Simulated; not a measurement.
GaGeO$_{3}$ in space group P4mm (No. 99; Ga on 1b, Ge on 1a, O on 2c, O on 1b) at seven volumes, plane-wave PAW LDA, shape and atoms relaxed at each. One row is withheld.

| V (Å³/atom) | P (GPa) |
|---|---|
| 10.171 | 15.34 |
| 10.506 | 9.30 |
| 10.842 | 4.23 |
| 11.177 | 0.00 |
| 11.512 | -3.52 |
| 11.848 | ? |
| 12.183 | -8.80 |

Fit the shown pressures and predict the withheld one.

Third-order Birch–Murnaghan: P = (3/2)B₀(x^(7/2) − x^(5/2))[1 + (3/4)(B′ − 4)(x − 1)] with x = (V₀/V)^(2/3). Least squares on the six rows gives V₀ = 11.178 Å³/atom, B₀ = 127.7 GPa, B′ = 5.13. At V = 11.848, x = 0.9619 and P = -6.40 GPa. The run itself gave -6.42 GPa.

This is a hypothetical crystal, made by putting the elements on the sites of the tetragonal PbTiO$_{3}$ structure; neither database checked (COD, Materials Project) lists it. The LDA relaxation kept the symmetry of its start. At this level the phase is dynamically unstable (imaginary phonons).

Potentials: the later of the program's two PAW sets.
